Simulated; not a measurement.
Input:

MgSe:
Space group P6₃mc (No. 186); a = 4.230 Å, b = 4.230 Å, c = 6.811 Å, α = 90.00°, β = 90.00°, γ = 120.00°

```tsv
atom	site	symmetry	x	y	z
Mg	2b	3m.	0.6667	0.3333	0.0023
Se	2b	3m.	0.3333	0.6667	0.1229
```

This is the HSE06-relaxed structure.

All from the unnamed program at the HSE06 level (PAW), unless another level is named. Give the band gap.

3.61 eV (direct).

What about the valence-band maximum?

at Γ.

Space group P6_3mc (wurtzite). A made-up cell: these elements were put on the sites of a structure type; the Crystallography Open Database copy checked does not list it. COD files the formula under space group No. 225, so this cell is another polymorph or a model. Its standing as an ambient phase is unchecked. The cell was relaxed with HSE06 under the symmetry of its start; whether a distortion lowers the energy is not shown. The hybrid was solved on a coarse mesh, the path and, where they were found, the r²SCAN edge points; its band edges are the extreme levels among these. Spin–orbit coupling is left out wherever it is not named.

Potentials: the later of the program's two PAW sets.
